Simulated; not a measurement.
Mg2Ge (anti-fluorite)

```xyz
3
Lattice="0.0000 3.1819 3.1819 3.1819 0.0000 3.1819 3.1819 3.1819 0.0000" Properties=species:S:1:pos:R:3 pbc="T T T"
Ge     0.0000     0.0000     0.0000
Mg     1.5909     1.5909     1.5909
Mg     4.7728     4.7728     4.7728
```

In each cell atom 2 (Mg, nearest neighbour Ge at 2.756 Å; its periodic images, 4.5 Å or more away, move with it) moves by s·(0.707, 0.707, 0.000) (along Cartesian [110]), the rest being held.

Calculation: PBEsol (plane waves to 420 eV, PAW, scalar-relativistic). k mesh 7×7×7 (Γ-centred), Fermi-Dirac smearing 0.05 eV. E stands for the smeared free energy. As the smearing reaches across the gap at some points, energies and forces of such displacements shift with the k mesh and the smearing. Mg2Ge was relaxed with its symmetry unable to fall. The zero of ΔE is the undisplaced structure. The last digit holds for this mesh only.

```tsv
s (Å)	ΔE (meV/cell)
-0.830	1698.4
-0.664	withheld
-0.498	548.5
-0.332	234.8
-0.166	57.3
0.000	0.0
0.166	57.3
0.332	234.8
0.498	548.5
0.664	withheld
0.830	1698.4
```

**Question.** Fit an even polynomial form (powers 2, 4) to the given rows and predict ΔE at s = -0.664.

**Answer.** Least squares on the 9 given rows: ΔE = (2068)·s² + (576.6)·s⁴, in meV/cell with s in Å; root-mean-square residual 0.13 meV/cell. At -0.664 the fit gives 1023.9 meV/cell; the calculation gives 1025.3 meV/cell, so the interpolation is off by -1.4 (-0.1 %). The quadratic term alone would give 911.8 meV/cell.

(For displaced atoms, the force is minus the slope of the energy, and its curvature is a force constant, which sets phonon frequencies.)
